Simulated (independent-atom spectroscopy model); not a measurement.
# Angle-resolved photoemission from 1.1 nm Al₂O₃ on Si

Calculated: angle-resolved photoelectron peak ratio of a uniform film on a substrate, with effective attenuation lengths from TPP-2M inelastic mean free paths (nominal band gaps) corrected for elastic scattering by the single-scattering albedo, Dirac-Hartree-Slater cross sections, magic-angle geometry in the dipole approximation. Angles are from the surface normal. Film Al₂O₃ (3.79 g/cm³) on Si (2.33 g/cm³), photon energy 1486.7 eV, peaks O 1s (film) and Si 2s (substrate).

Attenuation lengths: 2.09 nm for the film peak in the film, 2.80 nm for the substrate peak in the film and 2.75 nm in the substrate.

The ratio is R = R∞·[1 − exp(−d/(L_f cos θ))]/exp(−d/(L_s cos θ)), with L_f and L_s the first two lengths and R∞ = 3.115 the ratio of the bulk signals, which holds the third.

```
emission angle (°)  film/substrate ratio
                 0                  1.89
                10                  1.92
                20                  2.03
                30                  2.23
                40                  2.59
                45                  2.85
                50                  3.21
                55                  3.71
```
